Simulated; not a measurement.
An unnamed-code run. Input:

Unnamed-code input:
```yaml
crystal:
  lattice:
    - [2.8403394468, 0.0, 0.0]
    - [-1.4201697234, 2.4598061163, 0.0]
    - [0.0, 0.0, 5.0790657277]
  atoms:
    - { symbol: Mn, position: [0.0, 0.0, 0.5] }
    - { symbol: O, position: [0.6666666667, 0.3333333333, 0.3129999834] }
    - { symbol: O, position: [0.3333333333, 0.6666666667, 0.6870000166] }
kpoints:
  mp_grid: { grid: [11, 11, 6] }
  band_path:
    path:
      - [[0.0, 0.0, 0.0], [0.5, 0.0, 0.0], [0.3333333333, 0.3333333333, 0.0], [0.0, 0.0, 0.0], [0.0, 0.0, 0.5], [0.5, 0.0, 0.5], [0.3333333333, 0.3333333333, 0.5], [0.0, 0.0, 0.5]]  # Γ-M-K-Γ-A-L-H-A
      - [[0.5, 0.0, 0.5], [0.5, 0.0, 0.0]]  # L-M
      - [[0.3333333333, 0.3333333333, 0.5], [0.3333333333, 0.3333333333, 0.0]]  # H-K
      - [VBM, CBM]
    npoints: 12
basis: { xc_grid: 2 }
hamiltonian:
  xc: pbesol
  pseudopotentials: { kind: paw }
magnetization: { spin_polarized: true }
scf:
  n_extra_bands: 9
  convergence: { dr2_threshold: 0.0000000001 }
  occupations: { method: gaussian, width: 0.02 }
checkpoint: { write: static.run }
output:
  forces: true
  stress: true
  eigenvalues: true
  cutoff_correction: 700 eV
  dos:
    e_range: [-15.0, 12.0]
    de: 0.05
    nscf_kmesh: { grid: [17, 17, 8] }
    projected: { site_lists: { cell: [Mn, O] } }
```

Output (shortened):

```
Pseudopotentials: kind: paw
Pseudopotential: Mn, paw, valence charge 15
Pseudopotential: O, paw, valence charge 6
Functional definition: PBEsol
Crystal: 3 atoms, lattice volume = 35.486 Å³
Basis set: ecut = 420 eV, 701 PW (Γ), exchange–correlation on 40×40×72 points (8 copies of the dense FFT grid, shifted against one another)
Bands: 23, of which v1, the nominal top of the filled ones, is band 14 counted from 1 (13 counted from 0)
Symmetry: 12 space group operations
Space group: P-3m1 (ITA 164), of the structure as read, at distance tolerance 3.3e-5 Å
k-points: 84 of 726
PAW frozen core: Mn, regenerated for the run's functional, and the local potential with it
PAW frozen core: O, regenerated for the run's functional, and the local potential with it
Initial density: superposition of atomic densities (chi_scale 0.1, normalization cell, long waves kept (reshape's long-wave potential 0.20 eV rms))
Initial wavefunctions: pseudopotential atomic-orbital guess
Eigensolver: davidson
Functional: x = pbesol(κ = 0.804, μ = 0.12345679012345678), c = pbesol(β = 0.046)
SCF iter   1: F=—  HF=-4988.027289 eV  |F-HF|=—  |Δ(HF+E_count)|=         —  Δρ=9.58e-2 (↑9.58e-2 ↓5.22e-2)  dr2=7.46e0  dr2_m=4.47e-1  M=3.000 μB ∫|m|=3.016 μB  β_m=0.30  ethr=3.10e-3  ⟨swp⟩=5.8  Hψ=17568  notcnv=0
Mixer restart at iter 1: flushing history
all-band conjugate gradients solve this SCF's bands
preconditioner: auto → none
SCF iter   2: F=—  HF=-4987.877543 eV  |F-HF|=—  |Δ(HF+E_count)|=   1.50e-1  Δρ=3.43e-2 (↑3.28e-2 ↓3.43e-2)  dr2=3.68e-1  dr2_m=1.72e-1  M=3.000 μB ∫|m|=3.017 μB  β_m=0.29  ethr=3.10e-3  ⟨swp⟩=3.3  Hψ=9283  notcnv=0  defer=699
SCF iter   3: F=—  HF=-4988.803639 eV  |F-HF|=—  |Δ(HF+E_count)|=   9.26e-1  Δρ=2.47e-2 (↑2.47e-2 ↓2.14e-2)  dr2=9.99e-2  dr2_m=1.17e-1  M=3.000 μB ∫|m|=3.022 μB  β_m=0.64  ethr=1.36e-3  ⟨swp⟩=2.6  Hψ=6729  notcnv=0  defer=704
SCF iter   4: F=—  HF=-4990.346718 eV  |F-HF|=—  |Δ(HF+E_count)|=    1.54e0  Δρ=6.81e-3 (↑6.81e-3 ↓5.66e-3)  dr2=3.41e-2  dr2_m=9.23e-4  M=3.000 μB ∫|m|=3.029 μB  β_m=0.60  ethr=3.70e-4  ⟨swp⟩=3.5  Hψ=8111  notcnv=0  defer=702
SCF iter   5: F=—  HF=-4990.354143 eV  |F-HF|=—  |Δ(HF+E_count)|=   7.42e-3  Δρ=1.19e-3 (↑1.19e-3 ↓1.02e-3)  dr2=1.46e-3  dr2_m=3.47e-5  M=3.000 μB ∫|m|=3.031 μB  β_m=0.74  ethr=1.26e-4  ⟨swp⟩=3.1  Hψ=7076  notcnv=0  defer=689
SCF iter   6: F=—  HF=-4990.355549 eV  |F-HF|=—  |Δ(HF+E_count)|=   1.41e-3  Δρ=2.69e-4 (↑1.84e-4 ↓2.69e-4)  dr2=8.81e-5  dr2_m=1.44e-6  M=3.000 μB ∫|m|=3.031 μB  β_m=0.66  ethr=5.42e-6  ⟨swp⟩=2.2  Hψ=6256  notcnv=0  defer=689
SCF iter   7: F=—  HF=-4990.355582 eV  |F-HF|=—  |Δ(HF+E_count)|=   3.29e-5  Δρ=1.11e-4 (↑5.07e-5 ↓1.11e-4)  dr2=4.47e-6  dr2_m=1.42e-6  M=3.000 μB ∫|m|=3.031 μB  β_m=0.78  ethr=3.26e-7  ⟨swp⟩=2.3  Hψ=5368  notcnv=0  defer=689
SCF iter   8: F=—  HF=-4990.355590 eV  |F-HF|=—  |Δ(HF+E_count)|=   7.98e-6  Δρ=3.45e-5 (↑3.45e-5 ↓2.12e-5)  dr2=3.34e-7  dr2_m=1.72e-7  M=3.000 μB ∫|m|=3.031 μB  β_m=0.89  ethr=1.65e-8  ⟨swp⟩=2.1  Hψ=5835  notcnv=0  defer=689
SCF iter  11: F=-4990.355591 eV  HF=-4990.355591 eV  |F-HF|=7.28e-12  |Δ(HF+E_count)|=  7.73e-11  Δρ=9.56e-8 (↑8.87e-8 ↓9.56e-8)  dr2=4.82e-12  dr2_m=1.14e-12  M=3.000 μB ∫|m|=3.031 μB  ethr=1.00e-12  ⟨swp⟩=9.1  Hψ=20402  notcnv=0
SCF 1 converged in 11 iterations: F = -4990.355591 eV  dr2 = 4.82e-12
NSCF: frozen V_eff on 34 k-points
NSCF: frozen V_eff on 34 k-points
NSCF: frozen V_eff on 34 k-points
NSCF: frozen V_eff on 4 k-points
NSCF: frozen V_eff on 13 k-points
NSCF: frozen V_eff on 17 k-points
NSCF: frozen V_eff on 8 k-points
NSCF: frozen V_eff on 21 k-points
NSCF: frozen V_eff on 18 k-points
NSCF: frozen V_eff on 21 k-points
NSCF: frozen V_eff on 6 k-points
NSCF: frozen V_eff on 20 k-points
NSCF: frozen V_eff on 8 k-points
NSCF: frozen V_eff on 8 k-points
NSCF: frozen V_eff on 12 k-points
NSCF: frozen V_eff on 124 k-points
NSCF: frozen V_eff on 237 k-points
SCF converged after 11 iterations
Magnetization: 3.0000 μB (15.0000 up, 12.0000 down)
Absolute magnetization: 3.0325 μB (∫|ρ↑−ρ↓|, with the PAW one-centre terms)
Spin contamination: 0.0345 ħ² per cell (⟨S²⟩ above its minimum at these occupations)
Per-site moments (μB) at R_I (Å): [(2.4729685112809308, 0.7817139819417301), (0.056110813583563464, 0.7817139819417301), (0.05611081358356322, 0.7817139819417301)]
Free energy (F): -4990.355591 eV
Harris-Foulkes:  -4990.355591 eV  (|F-HF|=7.28e-12)
Internal energy: -4990.355591 eV  (E = F + TS)
E sigma→0 (E₀):  -4990.355591 eV
Estimated correction to a cutoff of 700 eV: -0.015725 eV
Fermi energy:    6.959929 eV
--- Per-component energies (eV) ---
  E_band       = -398.058356
  E_kinetic    = 648.814780
  E_local      = -4117.649833  (includes V_loc(G=0)·N_el)
  E_nonlocal   = 335.407944
  E_hartree    = 1712.544135
  E_xc         = -257.975773
  E_vxc        = -331.242808  (∫ρ·V_xc dr)
  E_paw        = -1569.327193  (= ΣΔE_a)
  E_vpaw       = -358.481308  (= ΣTr[D̂ρ^β])
  E_aug_tail   = 0.004751  (compensation charges beyond the density's cutoff)
  E_ewald      = -1742.414628
  E_core_change = 0.240226  (= ΣΔE_core)
  E_smearing   =  0.000000  (= −TS)
  E_closure    = 0.000000  (closes the sum)
  Σ components = -4990.355591   (vs F -4990.355591, Δ=0.00e0)
  [band-id]    e_kinetic+e_local+e_nonlocal+2·e_hartree+e_vxc+e_vpaw+e_augmentation_tail = -398.058204   (vs E_band -398.058356, Δ=1.51e-4)
--- Forces (eV/Å), atoms counted from 1 ---
  atom   1  Mn     0.00000000     0.00000000     0.00000000
  atom   2  O      0.00000000     0.00000000    -0.00006574
  atom   3  O      0.00000000     0.00000000     0.00006574
  max |Σ_I F_I| component: 0.0 eV/Å
--- Stress (GPa, compression-positive) ---
        0.006643       0.000000       0.000000
        0.000000       0.006643       0.000000
        0.000000       0.000000       0.029179
  P = ⅓ Tr σ = 0.0142 GPa (0.142 kbar)
  The stress holds the Pulay correction. Without it, at fixed plane waves, as pw.x and ABINIT print it: P = -0.7398 GPa
  The stress includes an estimate of the error left by incomplete SCF convergence (largest component -0.0001 GPa).
--- Band table (eV; the first three rows and the last of 168) ---
  k-point 0 ↑: bands = ["-74.7256", "-43.5010", "-43.4997", "-43.4997", "-13.0851", "-10.7963", "0.2991", "0.5235", "0.5235", "4.2262", "4.2262", "5.0147", "5.1008", "5.1008", "6.3295", "9.5316", "9.5316", "13.3523", "16.7360", "19.6071", "26.1232", "26.1232", "26.3339"]
  k-point 1 ↑: bands = ["-74.7256", "-43.5010", "-43.4997", "-43.4997", "-13.0759", "-10.8131", "0.3752", "0.5242", "0.5242", "4.2258", "4.2258", "4.8196", "5.0982", "5.0982", "6.3972", "9.5353", "9.5353", "13.6322", "16.6337", "19.3081", "26.1373", "26.1373", "26.4159"]
  k-point 2 ↑: bands = ["-74.7256", "-43.5010", "-43.4997", "-43.4997", "-13.0571", "-10.8470", "0.5256", "0.5256", "0.5398", "4.2251", "4.2251", "4.4603", "5.0922", "5.0922", "6.4931", "9.5428", "9.5428", "14.3670", "16.2201", "18.7844", "26.1683", "26.1683", "26.4584"]
  k-point 83 ↓: bands = ["-71.5478", "-40.6322", "-40.5904", "-40.2744", "-11.1038", "-11.0766", "1.0076", "1.2083", "2.0334", "3.4075", "3.7349", "4.0385", "7.7626", "8.4832", "8.6071", "10.3119", "10.3150", "19.2312", "20.7578", "21.2863", "22.2005", "22.4398", "22.9617"]
  band table: 23 of 23 bands, residual norms ≤ 1.0e-3 eV
```

Cost: about 24 core-seconds (a rough figure) on shared cores.

The workflow started from a Materials Project entry (that database holds measured and hypothetical structures alike); the Crystallography Open Database copy checked does not list it. It is not the phase usual at ambient conditions (space group No. 136). Symmetry was held in the PBEsol relaxation; of distortions, only those at the zone centre were tested. The run started spin-polarised, from site moments not shown in the input. The final state is ferromagnetic, chosen from 5 collinear starts compared on coarse meshes (ties went to the first, and starts can fall back to one state), not a proven ground state. No Hubbard U is applied. A crystal of weakly bound layers computed without a dispersion correction: the cell and the soft elastic constants depend strongly on that.

Potentials: the later of the program's two PAW sets.

The unnamed code is a plane-wave DFT program.
